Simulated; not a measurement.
## SiGe4W: balancing the decomposition

All numbers below come from DFT PBE, scalar-relativistic, plane waves, PAW. All cells share a 420 eV cutoff and Γ-centred k meshes spaced at most about 0.3 Å⁻¹ (about 0.25 or finer for metals, 2π included). No spin polarisation.

Formation energies are uncorrected and refer to the elements' standard structures at the same level.

All energies are static (0 K, no zero-point motion). Spin–orbit coupling, which can matter for W, is left out.

A trial structure of SiGe4W (reached from: MnFeSi4 type (P4/mmm); relaxed: space group P4/mmm (No. 123), a = 3.191 Å, c = 10.979 Å) has a formation energy of 0.379 eV/atom. It holds Ge–Ge pairs (shortest 2.58 Å). At its composition the lowest mixture among the elements and 9 reference phases computed alike (others may be missing) consists of these:

| phase | source | ΔE_f (eV/atom) |
| --- | --- | --- |
| Ge (solid) | element | -0.003 |
| W (solid) | element | 0.000 |
| Si2W (I4/mmm) | Materials Project | -0.339 |

The lowest database cell of Ge (-0.003) lies slightly below the reference, hence the non-zero entry.

Task: Write the balanced decomposition and find its energy per atom, per formula unit and per mole of formula units.

Result: Balancing Si, Ge and W gives 2 SiGe4W → 8 Ge + W + Si2W. The left side holds 12 atoms, and the products take 8/12 (Ge), 1/12 (W) and 3/12 (Si2W) of them. The mixture therefore lies at 8/12 × (-0.003) + 1/12 × (0.000) + 3/12 × (-0.339) = -0.087 eV/atom. The reaction energy is -0.087 − (0.379) = -0.466 eV/atom. Times 6 atoms that is -2.796 eV per SiGe4W, and times 96.485 it is -270 kJ per mole of SiGe4W. Decomposition is downhill, so the trial structure is unstable against this mixture.
